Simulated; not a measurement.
Ti₂C:
```xyz
3
Lattice="1.5264 0.8813 4.7718 -1.5264 0.8813 4.7718 0.0000 -1.7626 4.7718" Properties=species:S:1:pos:R:3 pbc="T T T"
Ti     0.0000     0.0000     3.5190
Ti     0.0000     0.0000    10.7965
C      0.0000     0.0000     7.1578
```

Relaxed with PBEsol. Special points in fractions of this cell's reciprocal vectors: Γ (0.000, 0.000, 0.000); T (0.500, 0.500, 0.500); H2 (0.811, 0.189, 0.500); H0 (0.500, -0.189, 0.189); L (0.500, 0.000, 0.000); S0 (0.345, -0.345, 0.000); S2 (0.655, 0.000, 0.345); F (0.500, 0.000, 0.500).

### Question
List the band energies nearest the Fermi level at these points for DFT-PBEsol with PAW potentials.

### Answer
In eV from the Fermi level; about four levels below and three above (degenerate sets whole), none deeper than 8.9 eV; points with the same levels are listed once.

| k | below | above |
|---|---|---|
| Γ | -4.96 -2.59 -2.59 -2.02 | 0.49 0.49 1.01 |
| T | -5.75 -2.43 -2.43 -0.89 | 0.10 0.87 0.87 |
| H2 | -3.90 -2.86 -1.00 -0.58 | 0.52 1.29 2.45 |
| L | -3.07 -2.47 -1.33 -1.00 | 0.13 1.88 2.75 |
| S0 | -3.92 -2.85 -1.03 -0.54 | 0.54 1.17 2.46 |
| F | -2.91 -2.65 -1.74 -0.90 | 0.92 2.58 2.97 |

Space group R-3m. The first step of the workflow began from a Materials Project structure, measured or hypothetical; the Crystallography Open Database copy checked does not list it. Whether it is the stable phase at ambient conditions was not checked. Symmetry was held in the PBEsol relaxation; of distortions, only those at the zone centre were tested. No spin polarisation was allowed.

Potentials: the later of the program's two PAW sets.
